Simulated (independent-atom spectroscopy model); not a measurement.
Simulated: refractive index n = 1 − δ + i β from Henke atomic scattering factors, independent atoms; the tables cover 30 eV to 30 keV.

The intended calculation: PrPaO₄, density 8.743 g/cm³, photon energy 524.9 eV.

Q: This was typed. What does the program do?

```yaml
formula: PrPaO4
density: 8.743   # g/cm3
photon_energy: 0.5249   # eV
```

A: It refuses the input: photon energy outside the tables. The energy was typed in keV where eV is read. The sound input gives δ = 1.759e-03 and β = 1.117e-03.
